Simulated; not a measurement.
Consider the following.

hypothetical GaN (space group Pm-3n)

```cif
data_Ga6N6
_chemical_formula_sum 'Ga6 N6'
_space_group_name_H-M_alt 'Pm-3n'
_space_group_IT_number 223
_space_group_name_Hall '-P 4n 2 3'
_cell_length_a 5.57136
_cell_length_b 5.57136
_cell_length_c 5.57136
_cell_angle_alpha 90.000
_cell_angle_beta 90.000
_cell_angle_gamma 90.000
loop_
_atom_site_label
_atom_site_type_symbol
_atom_site_symmetry_multiplicity
_atom_site_Wyckoff_symbol
_atom_site_fract_x
_atom_site_fract_y
_atom_site_fract_z
_atom_site_occupancy
Ga1 Ga 6 c 0.00000 0.50000 0.25000 1
N1 N 6 d 0.00000 0.25000 0.50000 1
```

E(V) scan at fixed shape, V₀ the volume above. Symmetry pins the atoms to their sites.

Level of theory: PBE (plane waves to 420 eV, PAW, scalar-relativistic). k mesh 5×5×5 (Γ-centred), Fermi-Dirac smearing 0.05 eV. E stands for the smeared free energy. Compression counts positive. GaN was placed on the given prototype; in this space group it isn't among the measured cells at hand, so it is a hypothetical phase, unless it forms under other conditions; the measured ambient cells at hand have space group No. 186 or 216. GaN was relaxed with its symmetry unable to fall. ΔE is measured from the relaxed starting cell.

The scan covers V/V₀ from 0.840 to 1.160 in 9 points.

**Question.** What is ΔE at V/V₀ = 1.160?

**Answer.** 119.9 meV/atom.

**Question.** What pressure does the cell carry at V/V₀ = 0.840?

**Answer.** 35.0 GPa.

(A scan under strain: stresses follow from slopes of the energy per volume, elastic moduli from its curvatures.)
